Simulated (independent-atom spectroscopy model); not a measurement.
Model calculation of the angle-resolved photoelectron peak ratio of a uniform film on a substrate, with effective attenuation lengths from TPP-2M inelastic mean free paths (nominal band gaps) corrected for elastic scattering by the single-scattering albedo, Dirac-Hartree-Slater cross sections, magic-angle geometry in the dipole approximation. Angles are from the surface normal. Film B₄C (2.49 g/cm³) on SiC (3.21 g/cm³), photon energy 5414.7 eV, peaks B 1s (film) and Si 1s (substrate).

Attenuation lengths: 9.52 nm for the film peak in the film, 6.89 nm for the substrate peak in the film and 5.94 nm in the substrate.

Question: The model is R = R∞·[1 − exp(−d/(L_f cos θ))]/exp(−d/(L_s cos θ)), with L_f and L_s the lengths of the film and substrate peaks in the film, and R∞ = 0.05280 the ratio of the two bulk signals. How thick is the film?

```
emission angle (°)  film/substrate ratio
                 0                0.0688
                10                0.0706
                20                0.0764
                30                0.0880
                40                 0.110
                45                 0.128
                50                 0.155
                55                 0.197
```

Answer: d = 6.6 nm. At normal emission 1 − exp(−d/L_f) = 0.500 and exp(−d/L_s) = 0.383, which gives R ≈ 0.0688.
